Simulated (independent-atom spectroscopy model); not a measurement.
# X-ray reflectivity of Si₃N₄ / Si

Model calculation of the specular X-ray reflectivity by Parratt recursion with Névot-Croce roughness and Henke factors; no beam divergence or background; θ is the grazing angle of incidence, not 2θ. Photon energy 10000 eV; layers from the top.

```csv
layer,density (g/cm³),thickness (nm),roughness of its top (nm)
Si₃N₄,2.73,15.6,0.85
Si,2.33,substrate,0.91
```

(θ (°), log₁₀ R): (0.100, -0.01), (0.150, -0.01), (0.200, -0.43), (0.250, -1.27), (0.300, -1.98), (0.350, -2.14), (0.400, -2.37), (0.450, -2.78), (0.500, -3.15), (0.550, -3.22), (0.600, -3.34), (0.650, -3.64), (0.700, -3.99), (0.750, -4.10), (0.800, -4.16), (0.850, -4.37), (0.900, -4.70), (0.950, -4.91), (1.000, -4.96), (1.050, -5.09), (1.100, -5.38), (1.150, -5.68), (1.200, -5.78), (1.250, -5.86), (1.300, -6.08), (1.350, -6.40), (1.400, -6.62), (1.450, -6.70), (1.500, -6.86), (1.550, -7.15), (1.600, -7.45), (1.650, -7.60), (1.700, -7.72), (1.750, -7.96), (1.800, -8.28), (1.850, -8.53), (1.900, -8.67), (1.950, -8.86)

The reflectivity stays below one half from 0.2° on. Away from its ends the grid shows no minima deeper than 0.02 in log₁₀ R, and log₁₀ R is -8.9 at 1.95°.
